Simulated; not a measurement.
In plane-wave PAW LDA, GaP in the wurtzite structure (P6_3mc) relaxes to a = 3.799 Å, c = 6.266 Å. Ga has 4 nearest neighbours from 2.33 Å (tetrahedral); P has 4 nearest neighbours from 2.33 Å (tetrahedral). Against the elements it lies at -0.41 eV/atom, with no fitted shifts.

It is gapped at this level: 1.29 eV (direct). The valence maximum lies at Γ and the conduction minimum at Γ. The electron mass is 0.12, 0.12, 1.2 mₑ (principal values).

An equation-of-state fit gives a bulk modulus of 89.6 GPa. The relaxed-ion elastic constants in GPa are C11 = 171, C12 = 57.2, C13 = 38.2, C33 = 200, C44 = 44.7. The elastic constants imply a Debye temperature near 441 K. Perturbation theory gives ε∞ = 10.3 (xx = yy), 10.7 (zz). Letting the ions move raises it to ε0 = 11.9 (xx = yy), 12.7 (zz). Born charges are Ga +1.99, P -1.99 e. The phonon dispersion is stable (no imaginary branch). Without the LO–TO term the highest mode at Γ lies at 46.4 meV.

The workflow started from a Materials Project entry (that database holds measured and hypothetical structures alike); the Crystallography Open Database copy checked does not list it. It is not the phase usual at ambient conditions (space group No. 216). The LDA relaxation kept the symmetry of its start. The references are the lowest solids computed at this level, not always the standard phases. Spin–orbit coupling is left out wherever it is not named.

Potentials: the later of the program's two PAW sets.
